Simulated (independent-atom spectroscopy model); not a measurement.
Simulated: angle-resolved photoelectron peak ratio of a uniform film on a substrate, with effective attenuation lengths from TPP-2M inelastic mean free paths (nominal band gaps) corrected for elastic scattering by the single-scattering albedo, Dirac-Hartree-Slater cross sections, magic-angle geometry in the dipole approximation. Angles are from the surface normal. Film Al (2.58 g/cm³) on Si (2.33 g/cm³), photon energy 1253.6 eV, peaks Al 2s (film) and Si 2s (substrate).

Attenuation lengths: 2.39 nm for the film peak in the film, 2.33 nm for the substrate peak in the film and 2.33 nm in the substrate.

Task: The model is R = R∞·[1 − exp(−d/(L_f cos θ))]/exp(−d/(L_s cos θ)), with L_f and L_s the lengths of the film and substrate peaks in the film, and R∞ = 0.9421 the ratio of the two bulk signals. How thick is the film?

```
emission angle (°)  film/substrate ratio
                 0                  1.90
                10                  1.95
                20                  2.12
                30                  2.44
                40                  3.06
                45                  3.58
                50                  4.35
                55                  5.59
```

Result: d = 2.6 nm. At normal emission 1 − exp(−d/L_f) = 0.663 and exp(−d/L_s) = 0.328, which gives R ≈ 1.90.
